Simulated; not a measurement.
Space group Pmma (No. 51); a = 3.920 Å, b = 3.926 Å, c = 5.534 Å, α = 90.00°, β = 90.00°, γ = 90.00°

```csv
atom,site,symmetry,x,y,z
Si,2e,mm2,0.2500,0.0000,0.1198
Ge,2f,mm2,0.2500,0.5000,0.3692
```

Task: What layers does a cut along (011) meet, and what is the surface unit cell?

Result: Surface mesh 3.920 Å × 6.785 Å, angle 90.0°, area 26.60 Å². The stacking repeats (up to a lateral shift) every 3.202 Å. Layers (atoms within 0.1 Å grouped), per mesh:

```csv
layer,height (Å),atoms,gap to next (Å)
1,0.02,Ge Si,0.80
2,0.82,Si Ge,2.40
```

Relaxed structure: PBEsol, not spin-polarised, no dispersion term. The cell is a decorated prototype, which may or may not be a known phase. Analysis: spglib and pymatgen, 0.01 Å.
